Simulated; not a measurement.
Sheets of one type (H-capped MSi2 (111) trilayer-type), r²SCAN+D4 in a plane-wave PAW code; HSE06 gaps on those cells.

```json
[
 {"layer": "NiH2Si2", "a (Å)": "___", "thickness (Å)": "___"},
 {"layer": "CoH2Si2", "a (Å)": "4.004", "thickness (Å)": "3.83"},
 {"layer": "CaH2Si2", "a (Å)": "3.245", "thickness (Å)": "7.55"},
 {"layer": "YH2Si2", "a (Å)": "3.205", "thickness (Å)": "7.54"}
]
```

Task: What belongs in the gaps?

Result: 
- NiH2Si2, a (Å): 3.930
- NiH2Si2, thickness (Å): 3.92

Spin orders computed, not proven ground states: CoH2Si2, H-capped MSi2 (111) trilayer-type layer antiferromagnetic. Began spin-polarised and lost the moments: NiH2Si2, H-capped MSi2 (111) trilayer-type layer. All cells were relaxed under the symmetry of their starts (and spin orders); stability against distortions was not tested throughout. Rows with no word on spin ran without spin polarisation. Scalar-relativistic: spin–orbit coupling is off unless named, which matters more the heavier the elements. Constructed layers (a layer type filled with these elements): NiH2Si2, H-capped MSi2 (111) trilayer-type layer; CoH2Si2, H-capped MSi2 (111) trilayer-type layer; CaH2Si2, H-capped MSi2 (111) trilayer-type layer; YH2Si2, H-capped MSi2 (111) trilayer-type layer.

Potentials: the later of the program's two PAW sets.
